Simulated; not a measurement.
Values for one crystal, relaxed and computed with PBEsol in a plane-wave PAW code; other levels are named.

Volume per atom: 20.67 Å³
Electronic character: metallic (no gap)
Mechanical stability: unstable (C has a negative eigenvalue)
Pressure derivative B′: 4.8
Gap with spin–orbit coupling: none (metallic)
Zone-centre stability: no imaginary mode at Γ
Highest zone-centre frequency: 3.75 THz

Q: Pick the material that matches.
(A) TeMo, rock salt
(B) MoN2, R3m (Mo on 3a, N on 3a, N on 3a)
(C) TaN, rock salt
(D) Mo2N, anti-anatase

A: A, TeMo, rock salt

Space group Fm-3m (rock salt). The start of the workflow was typed in or built on a structure type; neither database checked (COD, Materials Project) lists it. Its standing as an ambient phase is unchecked. The PBEsol relaxation kept the symmetry of its start. No spin polarisation was allowed. Its formation energy is positive at this level, so the cell may be metastable or incomplete. As this level gives no gap, phonon frequencies hold no LO–TO term and depend on the k-mesh and smearing (Fermi–Dirac, 0.1 eV here). Scalar-relativistic: spin–orbit coupling is off unless named, which matters more the heavier the elements.

Potentials: the earlier of the program's two PAW sets. The files were generated under PBE; for other functionals the program regenerates the frozen cores, and for LDA and PBEsol the local potential too.
